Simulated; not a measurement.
Here is the system:

PbCl2:
```xyz
12
Lattice="7.8012 0.0000 0.0000 0.0000 4.5796 0.0000 0.0000 0.0000 9.4788" Properties=species:S:1:pos:R:3 pbc="T T T"
Pb     5.7330     1.1449     5.4848
Pb     1.8324     1.1449     8.7333
Pb     2.0682     3.4347     3.9940
Pb     5.9688     3.4347     0.7454
Cl     5.0044     1.1449     8.6755
Cl     1.1038     1.1449     5.5427
Cl     2.7968     3.4347     0.8033
Cl     6.6974     3.4347     3.9361
Cl     3.9634     1.1449     3.2973
Cl     0.0628     1.1449     1.4421
Cl     3.8378     3.4347     6.1815
Cl     7.7384     3.4347     8.0366
```

This is the PBE-relaxed structure. Cartesian axes are those of the cell as given.

Task: All from PBE in a plane-wave PAW code, unless another level is named. Give the smallest direct gap on the standard path.

Result: 3.91 eV.

Task: And the hole effective mass?

Result: 1.8, 2.8, 5.9 mₑ (principal values).

Task: And the weight of the valence-edge state by species (Voronoi cells)?

Result: Cl 86 %, Pb 14 %.

Task: What about the conduction-band minimum?

Result: at U (k = 0.500, 0.000, 0.500).

Space group Pnma. A made-up cell: these elements were put on the sites of a structure type; the Crystallography Open Database files this formula in space group No. 62, but the cells were not matched. Its standing as an ambient phase is unchecked. The cell was relaxed with PBE under the symmetry of its start; its stability against distortions is not shown here. Spin–orbit coupling is left out wherever it is not named.

Potentials: the later of the program's two PAW sets.
